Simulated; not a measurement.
A run. Input:

Input:
```yaml
crystal:
  lattice:
    - [0.0, 3.5324733518, 3.5324733518]
    - [3.5324733518, 0.0, 3.5324733518]
    - [3.5324733518, 3.5324733518, 0.0]
  atoms:
    - { symbol: Ce, position: [0.5, 0.5, 0.5] }
    - { symbol: Ce, position: [0.75, 0.75, 0.75] }
    - { symbol: Ni, position: [0.125, 0.125, 0.125] }
    - { symbol: Ni, position: [0.625, 0.125, 0.125] }
    - { symbol: Ni, position: [0.125, 0.125, 0.625] }
    - { symbol: Ni, position: [0.125, 0.625, 0.125] }
kpoints:
  mp_grid: { grid: [10, 10, 10] }
basis: { xc_grid: 2 }
hamiltonian:
  xc: pbesol
  pseudopotentials: { kind: paw }
scf:
  occupations: { method: gaussian, width: 0.1 }
checkpoint: { read: metal.run }
output: { bader: true, populations: true }
```

Output (shortened):

```
Ce: projections on atomic orbitals take those of the free atom [Kr 4d10] 4f1 5s2 5p6 5d1 6s2, of charge +0.00 (hamiltonian.pseudopotentials.projection_atoms) …
Pseudopotential: Ce, paw, valence charge 12
Pseudopotential: Ni, paw, valence charge 18
Functional definition: PBEsol
Crystal: 6 atoms, lattice volume = 88.159 Å³
Basis set: ecut = 420 eV, 1759 PW (Γ), exchange–correlation on 72×72×72 points (8 copies of the dense FFT grid, shifted against one another)
Bands: 67, of which v1, the nominal top of the filled ones, is band 48 counted from 1 (47 counted from 0)
Symmetry: 48 space group operations
Space group: Fd-3m (ITA 227), of the structure as read, at distance tolerance 4.5e-5 Å
k-points: 47 of 1000
Stability of the state it starts from, as read at its close in the unpolarized treatment …
iter 1 solved again at ethr=1.40e-8 eV; its pass at ethr=3.10e-3 eV (dr2=1.34e-5 eV) is discarded
SCF iter   1: F=—  HF=-36191.821285 eV  |F-HF|=—  |Δ(HF+E_count)|=         —  Δρ=2.02e-7  dr2=3.39e-11  ethr=1.40e-8  ⟨swp⟩=5.1  Hψ=21970  notcnv=0
preconditioner: auto → Kerker (q_TF=auto, 2.767 Å⁻¹)
SCF iter   2: F=-36191.821283 eV  HF=-36191.821283 eV  |F-HF|=2.91e-11  |Δ(HF+E_count)|=   2.18e-6  Δρ=2.78e-7  dr2=4.24e-11  ethr=1.00e-12  ⟨swp⟩=7.4  Hψ=12748  notcnv=0
SCF 1 converged in 2 iterations: F = -36191.821283 eV  dr2 = 4.24e-11
SCF converged after 2 iterations
Free energy (F): -36191.821283 eV
Harris-Foulkes:  -36191.821283 eV  (|F-HF|=2.91e-11)
Internal energy: -36191.774571 eV  (E = F + TS)
E sigma→0 (E₀):  -36191.797927 eV
Entropy (-TS):   -0.046712 eV (-7.785 meV/atom)
Fermi energy:    18.933716 eV
--- Per-component energies (eV) ---
  E_band       = -991.724626
  E_kinetic    = 1892.499594
  E_local      = -17059.258434  (includes V_loc(G=0)·N_el)
  E_nonlocal   = 2458.947835
  E_hartree    = 7341.797075
  E_xc         = -789.411988
  E_vxc        = -942.372837  (∫ρ·V_xc dr)
  E_paw        = -17156.192792  (= ΣΔE_a)
  E_vpaw       = -2025.135701  (= ΣTr[D̂ρ^β])
  E_aug_tail   = 0.001865  (compensation charges beyond the density's cutoff)
  E_ewald      = -12881.399473
  E_core_change = 1.241746  (= ΣΔE_core)
  E_smearing   = -0.046712  (= −TS)
  E_closure    = 0.000000  (closes the sum)
  Σ components = -36191.821283   (vs F -36191.821283, Δ=0.00e0)
  [band-id]    e_kinetic+e_local+e_nonlocal+2·e_hartree+e_vxc+e_vpaw+e_augmentation_tail = -991.723526   (vs E_band -991.724626, Δ=1.10e-3)
--- Band table (eV; the first three rows and the last of 47) ---
  k-point 0: bands = ["-84.1504", "-84.1287", "-84.1287", "-84.1287", "-44.8025", "-44.7200", "-44.7200", "-44.7200", "-44.6951", "-44.6951", "-44.6334", "-44.6334", "-44.6334", "-44.6149", "-44.6149", "-44.6149", "-15.7953", "-14.9213", "0.8782", "0.8782", …
  k-point 1: bands = ["-84.1500", "-84.1291", "-84.1287", "-84.1287", "-44.7996", "-44.7192", "-44.7187", "-44.7187", "-44.6945", "-44.6945", "-44.6348", "-44.6348", "-44.6334", "-44.6185", "-44.6154", "-44.6154", "-15.7800", "-14.9385", "0.8587", "0.8587", …
  k-point 2: bands = ["-84.1489", "-84.1302", "-84.1287", "-84.1287", "-44.7920", "-44.7165", "-44.7155", "-44.7155", "-44.6921", "-44.6921", "-44.6392", "-44.6392", "-44.6334", "-44.6290", "-44.6166", "-44.6166", "-15.7367", "-14.9867", "0.8110", "0.8110", …
  k-point 46: bands = ["-84.1396", "-84.1396", "-84.1287", "-84.1287", "-44.7341", "-44.7341", "-44.6947", "-44.6947", "-44.6732", "-44.6732", "-44.6708", "-44.6708", "-44.6474", "-44.6474", "-44.6292", "-44.6292", "-15.3711", "-15.3711", "0.4566", "0.4566", …
--- Löwdin populations: 6 sites ---
  site symbol       q [e]
     0     Ce     12.5517
     1     Ce     12.5517
     2     Ni     17.5478
     3     Ni     17.5478
     4     Ni     17.5478
     5     Ni     17.5478
  spilling = 0.007350 (of n_electrons = 96.000000)
--- Bader charges: 6 sites ---
  site symbol  charge [e]  shift [e]
     0     Ce      0.9636     0.0000
     1     Ce      0.9636     0.0000
     2     Ni     -0.4818     0.0000
     3     Ni     -0.4818     0.0000
     4     Ni     -0.4818     0.0000
     5     Ni     -0.4818     0.0000
  shift: an alarm, by how much a part of what the PAW files miss would move the charge. Where it is large, compare
  with a run on PAW files of another source; a small one proves nothing
  estimated error of the sums over rays = 5.6e-4 e
```

Cost: roughly 90 core-seconds on shared cores.

The workflow started from an entry of the Crystallography Open Database (COD). Whether it is the stable phase at ambient conditions was not checked. Symmetry was held in the PBEsol relaxation; its stability against distortions is not shown here. The run is not spin-polarised. The 4f shell is in the valence. No Hubbard U is applied. Scalar-relativistic: spin–orbit coupling is off unless named, which matters more the heavier the elements.

Potentials: the later of the program's two PAW sets.

The program is a plane-wave DFT code.
